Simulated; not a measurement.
Input file for the program:

Input:
```yaml
crystal:
  lattice:
    - [3.6738600507, 0.0, 0.0]
    - [-1.8369300253, 3.1816561338, 0.0]
    - [0.0, 0.0, 5.6610524282]
  atoms:
    - { symbol: Y, position: [0.3333333333, 0.6666666667, 0.75] }
    - { symbol: Y, position: [0.6666666667, 0.3333333333, 0.25] }
kpoints:
  mp_grid: { grid: [13, 13, 7] }
hamiltonian:
  xc: r2scan
  dispersion: d4
  pseudopotentials: { kind: paw }
scf:
  occupations: { method: gaussian, width: 0.1 }
relax:
  f_tol: 0.01
  max_steps: 60
  cell: { stress_tol: 0.008 }
output: { eigenvalues: true }
```

Output (shortened):

```
Pseudopotential: Y, paw, valence charge 11
Functional definition: r2SCAN
Crystal: 2 atoms, lattice volume = 66.172 Å³
Basis set: ecut = 500 eV, 1701 PW (Γ), exchange–correlation on 108×108×180 points (64 copies of the dense FFT grid, shifted against one another)
Bands: 15, of which v1, the nominal top of the filled ones, is band 11 counted from 1 (10 counted from 0)
Symmetry: 24 space group operations
Space group: P63/mmc (ITA 194), of the structure as read, at distance tolerance 4.0e-5 Å
k-points: 84 of 1183
SCF iter   1: F=—  HF=-7719.516361 eV  |F-HF|=—  |Δ(HF+E_count)|=         —  Δρ=5.22e-3  dr2=1.75e-2  dr2_τ=3.24e-3  ethr=1.77e-3  ⟨swp⟩=4.2  Hψ=5567  notcnv=0
preconditioner: auto → Kerker (q_TF=auto, 2.271 Å⁻¹)
SCF iter   2: F=—  HF=-7719.568330 eV  |F-HF|=—  |Δ(HF+E_count)|=   5.20e-2  Δρ=3.49e-3  dr2=8.32e-3  dr2_τ=2.12e-4  ethr=7.96e-5  ⟨swp⟩=2.2  Hψ=2943  notcnv=0  defer=11
SCF iter   3: F=—  HF=-7719.569619 eV  |F-HF|=—  |Δ(HF+E_count)|=   1.29e-3  Δρ=5.55e-4  dr2=1.95e-4  dr2_τ=5.23e-5  ethr=3.78e-5  ⟨swp⟩=2.1  Hψ=1956  notcnv=0  defer=11
SCF iter   4: F=—  HF=-7719.569814 eV  |F-HF|=—  |Δ(HF+E_count)|=   1.94e-4  Δρ=1.79e-4  dr2=1.49e-5  dr2_τ=1.05e-6  ethr=8.87e-7  ⟨swp⟩=2.2  Hψ=2117  notcnv=0  defer=11
SCF iter   5: F=—  HF=-7719.569812 eV  |F-HF|=—  |Δ(HF+E_count)|=   1.65e-6  Δρ=1.79e-5  dr2=1.60e-7  dr2_τ=5.72e-8  ethr=6.78e-8  ⟨swp⟩=2.2  Hψ=1564  notcnv=0  defer=11
SCF iter   6: F=-7719.569812 eV  HF=-7719.569812 eV  |F-HF|=3.53e-9  |Δ(HF+E_count)|=   2.73e-7  Δρ=5.28e-6  dr2=2.40e-8  dr2_τ=2.03e-9  ethr=4.55e-10  ⟨swp⟩=5.6  Hψ=5582  notcnv=0
SCF 1 converged in 6 iterations: F = -7719.569812 eV  dr2 = 2.40e-8
relax step   1: F+E_penalty+E_count = -7719.56981215 eV  Δ(F+E_penalty+E_count) = +0.000e0 eV  max|allowed force component| = 4.163e-17 eV/Å  Δτ_max = 0.0000 Å  P = +0.163 GPa  Ω = 66.172 Å³  (6 SCF iters, dr2 threshold 1.00e-7 eV, accepted)
Crystal: 2 atoms, lattice volume = 66.448 Å³
iter 1 solved again at ethr=3.84e-8 eV; its pass at ethr=3.10e-3 eV (dr2=8.46e-6 eV) is discarded
SCF iter   1: F=—  HF=-7719.569338 eV  |F-HF|=—  |Δ(HF+E_count)|=         —  Δρ=1.26e-4  dr2=6.78e-6  dr2_τ=2.44e-4  ethr=3.84e-8  ⟨swp⟩=3.0  Hψ=9306  notcnv=0
preconditioner: auto → Kerker (q_TF=auto, 2.269 Å⁻¹)
SCF iter   2: F=—  HF=-7719.569939 eV  |F-HF|=—  |Δ(HF+E_count)|=   6.01e-4  Δρ=4.44e-5  dr2=9.00e-7  dr2_τ=4.98e-7  ethr=3.08e-8  ⟨swp⟩=2.2  Hψ=2241  notcnv=0
SCF iter   3: F=—  HF=-7719.569940 eV  |F-HF|=—  |Δ(HF+E_count)|=   6.74e-7  Δρ=3.02e-5  dr2=4.47e-7  dr2_τ=1.71e-8  ethr=6.53e-10  ⟨swp⟩=5.2  Hψ=5502  notcnv=0
SCF iter   4: F=-7719.569940 eV  HF=-7719.569940 eV  |F-HF|=3.64e-9  |Δ(HF+E_count)|=   5.41e-7  Δρ=4.29e-6  dr2=1.56e-8  dr2_τ=7.28e-10  ethr=6.53e-10  ⟨swp⟩=2.8  Hψ=4894  notcnv=0
SCF 2 converged in 4 iterations: F = -7719.569940 eV  dr2 = 1.56e-8
relax step   2: F+E_penalty+E_count = -7719.56994012 eV  Δ(F+E_penalty+E_count) = -1.280e-4 eV  max|allowed force component| = 6.476e-17 eV/Å  Δτ_max = 0.0000 Å  P = -0.009 GPa  Ω = 66.448 Å³  energy of the carried Pulay correction = -3.529e-5 eV  (4 SCF …
Crystal: 2 atoms, lattice volume = 66.438 Å³
iter 1 solved again at ethr=6.20e-10 eV; its pass at ethr=3.10e-3 eV (dr2=1.36e-7 eV) is discarded
SCF iter   1: F=—  HF=-7719.569940 eV  |F-HF|=—  |Δ(HF+E_count)|=         —  Δρ=1.78e-5  dr2=1.28e-7  dr2_τ=2.61e-6  ethr=6.20e-10  ⟨swp⟩=3.0  Hψ=9338  notcnv=0
preconditioner: auto → Kerker (q_TF=auto, 2.269 Å⁻¹)
SCF iter   2: F=—  HF=-7719.569945 eV  |F-HF|=—  |Δ(HF+E_count)|=   5.55e-6  Δρ=8.85e-6  dr2=6.34e-8  dr2_τ=6.61e-9  ethr=5.82e-10  ⟨swp⟩=2.0  Hψ=2220  notcnv=0
SCF iter   3: F=—  HF=-7719.569945 eV  |F-HF|=—  |Δ(HF+E_count)|=   1.64e-8  Δρ=6.41e-6  dr2=3.66e-8  dr2_τ=4.98e-10  ethr=2.88e-10  ⟨swp⟩=1.0  Hψ=1260  notcnv=0
SCF iter   4: F=—  HF=-7719.569945 eV  |F-HF|=—  |Δ(HF+E_count)|=   1.83e-8  Δρ=1.13e-6  dr2=1.33e-9  dr2_τ=4.34e-11  ethr=1.66e-10  ⟨swp⟩=3.0  Hψ=2159  notcnv=0
SCF iter   5: F=-7719.569945 eV  HF=-7719.569945 eV  |F-HF|=1.82e-12  |Δ(HF+E_count)|=  1.69e-10  Δρ=5.36e-7  dr2=2.93e-10  dr2_τ=6.07e-12  ethr=5.26e-12  ⟨swp⟩=3.9  Hψ=3697  notcnv=0
SCF 3 converged in 5 iterations: F = -7719.569945 eV  dr2 = 2.93e-10
relax step   3: F+E_penalty+E_count = -7719.56994510 eV  Δ(F+E_penalty+E_count) = -4.979e-6 eV  max|allowed force component| = 3.932e-17 eV/Å  Δτ_max = 0.0000 Å  P = -0.002 GPa  Ω = 66.438 Å³  energy of the carried Pulay correction = -3.373e-5 eV  (5 SCF …
Crystal: 2 atoms, lattice volume = 66.438 Å³
iter 1 solved again at ethr=3.86e-8 eV; its pass at ethr=3.10e-3 eV (dr2=8.48e-6 eV) is discarded
SCF iter   1: F=—  HF=-7719.569980 eV  |F-HF|=—  |Δ(HF+E_count)|=         —  Δρ=6.37e-6  dr2=2.86e-9  dr2_τ=2.34e-8  ethr=3.86e-8  ⟨swp⟩=3.2  Hψ=9601  notcnv=0
preconditioner: auto → Kerker (q_TF=auto, 2.269 Å⁻¹)
SCF iter   2: F=—  HF=-7719.569981 eV  |F-HF|=—  |Δ(HF+E_count)|=   5.37e-7  Δρ=3.43e-6  dr2=1.02e-9  dr2_τ=1.19e-9  ethr=1.30e-11  ⟨swp⟩=2.7  Hψ=2334  notcnv=0
SCF iter   3: F=—  HF=-7719.569981 eV  |F-HF|=—  |Δ(HF+E_count)|=   3.19e-9  Δρ=1.88e-7  dr2=3.39e-11  dr2_τ=9.83e-12  ethr=4.62e-12  ⟨swp⟩=2.6  Hψ=2210  notcnv=0
SCF iter   4: F=—  HF=-7719.569981 eV  |F-HF|=—  |Δ(HF+E_count)|=  4.00e-11  Δρ=7.89e-8  dr2=6.76e-12  dr2_τ=4.21e-13  ethr=1.54e-13 (applied; sched 1.00e-12)  ⟨swp⟩=2.2  Hψ=2119  notcnv=0
SCF iter   5: F=-7719.569981 eV  HF=-7719.569981 eV  |F-HF|=0.00e0  |Δ(HF+E_count)|=    0.00e0  Δρ=1.76e-8  dr2=1.43e-13  dr2_τ=2.31e-14  ethr=1.00e-12  ⟨swp⟩=3.0  Hψ=5075  notcnv=0
SCF 4 converged in 5 iterations: F = -7719.569981 eV  dr2 = 1.43e-13
relax step   4: F+E_penalty+E_count = -7719.56998074 eV  Δ(F+E_penalty+E_count) = -3.564e-5 eV  max|allowed force component| = 2.776e-17 eV/Å  Δτ_max = 0.0000 Å  P = -0.001 GPa  Ω = 66.438 Å³  stress off target by 4.53e-3 GPa  SCF on the basis re-selected at …
basis re-selected at this cell: Δ(F+E_penalty+E_count) = -3.564e-5 eV, ΔP = +0.000 GPa vs the last step
the relaxation is at rest under the 24 symmetry operations that the run kept from its start: a minimum is not shown …
SCF converged after 5 iterations
Stability not checked: this state was not tested for a lower state beside it, because too few of the mixer's solves of this state at the end of the SCF gave a …
Free energy (F): -7719.569981 eV
Harris-Foulkes:  -7719.569981 eV  (|F-HF|=0.00e0)
Internal energy: -7719.549601 eV  (E = F + TS)
E sigma→0 (E₀):  -7719.559791 eV
Entropy (-TS):   -0.020380 eV (-10.190 meV/atom)
Fermi energy:    9.241727 eV
--- Per-component energies (eV) ---
  E_band       = -263.258444
  E_kinetic    = 607.543010
  E_local      = -1234.119094  (includes V_loc(G=0)·N_el)
  E_nonlocal   = 99.685664
  E_hartree    = 390.314224
  E_xc         = -334.496284
  E_vxc        = -441.991047  (∫ρ·V_xc dr)
  E_paw        = -5683.285100  (= ΣΔE_a)
  E_vpaw       = -99.194169  (= ΣTr[D̂ρ^β])
  E_aug_tail   = 0.000007  (compensation charges beyond the density's cutoff)
  E_vtau       = 24.188738  (kinetic-family band-sum trace: ∫τ·v_τ [+ j·A + Jᵃ·Aᵃ] dr)
  E_ewald      = -1564.735892
  E_disp       = -0.148230  (pairwise vdW)
  E_core_change = -0.307907  (= ΣΔE_core)
  E_smearing   = -0.020380  (= −TS)
  E_closure    = 0.000000  (closes the sum)
  Σ components = -7719.569981   (vs F -7719.569981, Δ=0.00e0)
  [band-id]    e_kinetic+e_local+e_nonlocal+2·e_hartree+e_vxc+e_vpaw+e_augmentation_tail+e_vtau = -263.258442   (vs E_band -263.258444, Δ=1.86e-6)
--- Forces (eV/Å), atoms counted from 1 ---
  atom   1  Y      0.00000000     0.00000000     0.00000000
  atom   2  Y      0.00000000     0.00000000     0.00000000
  max |Σ_I F_I| component: 0.00e0 eV/Å
--- Stress (GPa, compression-positive) ---
       -0.004260       0.000000       0.000000
        0.000000      -0.004260       0.000000
        0.000000       0.000000       0.004528
  P = ⅓ Tr σ = -0.0013 GPa (-0.013 kbar)
--- Band table (eV; the first three rows and the last of 84) ---
  k-point 0: bands = ["-34.9818", "-34.9014", "-14.6230", "-14.1302", "-14.1302", "-14.0348", "-14.0348", "-14.0013", "4.3322", "7.3799", "10.0938", "11.1773", "11.1773", "11.6520", "11.8665"]
  k-point 1: bands = ["-34.9779", "-34.9054", "-14.5939", "-14.1255", "-14.1255", "-14.0396", "-14.0396", "-14.0339", "4.4734", "7.2667", "9.9992", "11.0935", "11.0935", "11.5024", "11.7334"]
  k-point 2: bands = ["-34.9668", "-34.9167", "-14.5115", "-14.1243", "-14.1124", "-14.1124", "-14.0529", "-14.0529", "4.8794", "6.8713", "9.9390", "10.9981", "10.9981", "11.1043", "11.4496"]
  k-point 83: bands = ["-34.9046", "-34.9029", "-14.4914", "-14.4857", "-14.3425", "-14.2977", "-14.1084", "-14.0988", "8.5598", "8.5978", "9.0295", "9.2110", "9.5881", "9.7523", "12.0538"]
--- Relaxed structure (3 steps of the walk, 3 accepted, 1 SCFs on fresh bases) ---
  F+E_penalty+E_count = -7719.56998074 eV   max|allowed force component| = 2.776e-17 eV/Å   (the final SCF, on the basis selected at the relaxed cell)
  cell:  # Å, volume = 66.4377 Å³
    - [3.676392882699998, -2.8887424264216544e-11, 0.0]
    - [-1.8381964413249816, 3.1838496307249455, 0.0]
    - [0.0, 0.0, 5.675972943423431]
  atoms:
    - { symbol: Y, position: [0.3333333333333333, 0.6666666666666666, 0.75] }
    - { symbol: Y, position: [0.6666666666666665, 0.33333333333333326, 0.25] }
```

Cost: very roughly 27 core-seconds on shared cores.

Space group P6_3/mmc (hcp (Mg type)). The r²SCAN+D4 relaxation kept the symmetry of its start. The run is not spin-polarised. The pairwise dispersion correction was not fitted to metals. Scalar-relativistic: spin–orbit coupling is off unless named, which matters more the heavier the elements.

Potentials: the later of the program's two PAW sets.

The program is a plane-wave DFT code.
